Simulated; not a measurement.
Phonons of a relaxed structure of BAs by density-functional perturbation theory (low response-accuracy setting, no LO–TO term) at Γ and zone-boundary points with q components 0 or ½ of the primitive reciprocal vectors. These are r2SCAN (plane waves to 500 eV, PAW, scalar-relativistic) values and carry that method's errors. Γ-centred k-mesh 12×12×12, Fermi–Dirac smearing 0.05 eV. The values are rounded to 5 cm⁻¹; in metals and narrow-gap cells they move by 10 % and more with mesh and smearing.

```yaml
crystal:
  lattice:
    - [0.00000, 2.39195, 2.39195]
    - [2.39195, 0.00000, 2.39195]
    - [2.39195, 2.39195, 0.00000]
  atoms:
    - { symbol: As, position: [0.75000, 0.75000, 0.75000] }
    - { symbol: B, position: [0.00000, 0.00000, 0.00000] }
```

Space group F-43m (No. 216), zinc blende type.

| q | wavenumbers (cm⁻¹; i marks imaginary) |
|---|---|
| Γ | 0 (×3), 695 (×3) |
| L (½, 0, 0) | 145 (×2), 315, 670 (×2), 705 |
| X (½, ½, 0) | 200 (×2), 325, 625 (×2), 735 |

Question: What do these wavenumbers say about the structure?

Answer: No instability shows at these points (nothing beyond 15i cm⁻¹, the threshold used here). Other wavevectors were not sampled, so this does not prove stability.

No spin polarisation in the result.
